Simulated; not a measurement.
Here is the system:

KNbO3:
Space group P4mm (No. 99); a = b = 3.954 Å, c = 4.150 Å, α = β = γ = 90.00°

```tsv
atom	site	symmetry	x	y	z
Nb	1b	4mm	0.5000	0.5000	0.4574
K	1a	4mm	0.0000	0.0000	0.9391
O	1b	4mm	0.5000	0.5000	0.8948
O	2c	2mm.	0.0000	0.5000	0.4074
```

This is the HSE06-relaxed structure.

Problem. All from plane-wave PAW HSE06, unless another level is named. Give the smallest direct gap on the standard path.

Solution. 3.91 eV.

Problem. Give the band gap.

Solution. 2.96 eV (indirect).

Problem. Next, the valence-band maximum?

Solution. at A.

Problem. And the conduction-band minimum?

Solution. at Γ.

This is a known high-temperature phase of the composition, computed here at zero pressure and temperature. Symmetry was held in the HSE06 relaxation; its stability against distortions is not shown here. The run is not spin-polarised. The hybrid was solved on a coarse mesh, the path and, where they were found, the r²SCAN edge points; its band edges are the extreme levels among these. Scalar-relativistic: spin–orbit coupling is off unless named, which matters more the heavier the elements.

Potentials: the later of the program's two PAW sets.
